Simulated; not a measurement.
Here is the system:

CeO$_{2}$:
```xyz
6
Lattice="5.0255 0.0000 0.0000 0.0000 5.0255 0.0000 0.0000 0.0000 3.5917" Properties=species:S:1:pos:R:3 pbc="T T T"
Ce     2.5127     2.5127     1.7959
Ce     0.0000     0.0000     0.0000
O      4.0854     0.9401     1.7959
O      0.9401     4.0854     1.7959
O      1.5727     1.5727     0.0000
O      3.4528     3.4528     0.0000
```

This is the LDA-relaxed structure. x, y and z are the axes in which the lattice vectors are written.

**Question.** All from DFT-LDA with PAW potentials, unless another level is named. Give the hole effective mass along z.

**Answer.** 1.1 along z (mₑ).

**Question.** Predict the weight of the conduction-edge state by species (Voronoi cells).

**Answer.** Ce 95 %, O 5 %.

**Question.** Give the conduction-band minimum.

**Answer.** at M.

**Question.** And the valence-band maximum?

**Answer.** at Γ.

Space group P4_2/mnm (rutile). The first step of the workflow began from a Materials Project structure, measured or hypothetical; the Crystallography Open Database copy checked does not list it. It is not the phase usual at ambient conditions (space group No. 225). The LDA relaxation kept the symmetry of its start; phonons are real at every wave vector solved (a 2×2×3 mesh), and only interpolation between these gives weakly imaginary modes, which may be its artefact. No spin polarisation was allowed. The 4f shell is in the valence. No Hubbard U is applied. Scalar-relativistic: spin–orbit coupling is off unless named, which matters more the heavier the elements.

Potentials: the later of the program's two PAW sets.

Edges and masses are those of Kohn–Sham bands, whose gap is no quasiparticle gap.
